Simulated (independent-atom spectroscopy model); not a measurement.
# Angle-resolved photoemission from 4.4 nm CaF₂ on InP

Calculated: angle-resolved photoelectron peak ratio of a uniform film on a substrate, with effective attenuation lengths from TPP-2M inelastic mean free paths (nominal band gaps) corrected for elastic scattering by the single-scattering albedo, Dirac-Hartree-Slater cross sections, magic-angle geometry in the dipole approximation. Angles are from the surface normal. Film CaF₂ (2.9 g/cm³) on InP (4.81 g/cm³), photon energy 1486.7 eV, peaks F 1s (film) and In 3d5/2 (substrate).

Attenuation lengths: 2.16 nm for the film peak in the film, 2.71 nm for the substrate peak in the film and 1.98 nm in the substrate.

The ratio is R = R∞·[1 − exp(−d/(L_f cos θ))]/exp(−d/(L_s cos θ)), with L_f and L_s the first two lengths and R∞ = 0.8327 the ratio of the bulk signals, which holds the third.

| emission angle (°) | film/substrate ratio |
| --- | --- |
| 0 | 3.66 |
| 10 | 3.77 |
| 20 | 4.14 |
| 30 | 4.89 |
| 40 | 6.42 |
| 45 | 7.78 |
| 50 | 9.93 |
| 55 | 13.6 |
